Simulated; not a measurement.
NbO2 in space group R3m (No. 160; Nb on 3a, O on 3a, O on 3a), plane-wave PAW PBE, all energies at zero smearing, with the estimated change up to a 700 eV cutoff added, with one set of potentials and settings (totals compare only within such a set). Cell of 3 atoms (1 Nb, 2 O): -5688.969 eV.

| element | reference phase | E (eV/atom) |
|---|---|---|
| Nb | Im-3m, 1 atoms in the cell | -4552.2836 |
| O | C2/m, 4 atoms in the cell, spin-polarised | -565.0000 |

Formation energy per atom, worked out: (-5688.969 − 1×(-4552.2836) − 2×(-565.0000))/3 = -2.228 eV/atom (-215 kJ per mol of atoms), at 0 K, without zero-point energy or fitted corrections.

The cell is a constructed one: a structure type filled with these elements; neither database checked (COD, Materials Project) lists it. COD files the formula under space group No. 88, so this cell is another polymorph or a model. Whether it is the stable phase at ambient conditions was not checked. The PBE relaxation kept the symmetry of its start; whether a distortion lowers the energy is not shown. No spin polarisation was allowed. A crystal of weakly bound layers computed without a dispersion correction: the cell and the soft elastic constants depend strongly on that. The references are the lowest solids computed at this level, not always the standard phases (solids in place of the gases).

Potentials: the later of the program's two PAW sets.
